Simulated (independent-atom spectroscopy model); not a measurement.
## X-ray reflectivity of Cr / Pt / SrTiO₃ / Cu / Si

Calculated: specular X-ray reflectivity by Parratt recursion with Névot-Croce roughness and Henke factors; no beam divergence or background; θ is the grazing angle of incidence, not 2θ. Photon energy 8047.8 eV; layers from the top.

```csv
layer,density (g/cm³),thickness (nm),roughness of its top (nm)
Cr,6.21,16.2,0.66
Pt,19.58,1.61,0.19
SrTiO₃,4.48,15.9,0.54
Cu,8.37,15.2,0.24
Si,2.33,substrate,0.31
```

```csv
θ (°),log₁₀ R
0.07,-0.02
0.09,-0.02
0.11,-0.03
0.13,-0.04
0.15,-0.04
0.17,-0.05
0.19,-0.06
0.21,-0.07
0.23,-0.08
0.25,-0.09
0.27,-0.11
0.29,-0.13
0.31,-0.17
0.33,-0.25
0.35,-0.28
0.37,-0.47
0.39,-1.20
0.41,-1.30
0.43,-1.21
0.45,-1.29
0.47,-0.85
0.49,-0.97
0.51,-1.14
0.53,-1.09
0.55,-1.24
0.57,-1.57
0.59,-1.62
0.61,-1.64
0.63,-1.87
0.65,-1.68
0.67,-1.40
0.69,-1.37
0.71,-1.55
0.73,-1.78
0.75,-1.82
0.77,-1.80
0.79,-1.83
0.81,-1.84
0.83,-1.84
0.85,-1.96
```

The reflectivity stays below one half from 0.37° on. Away from its ends the grid shows 4 minima deeper than 0.02 in log₁₀ R, and log₁₀ R is -2.0 at 0.85°.
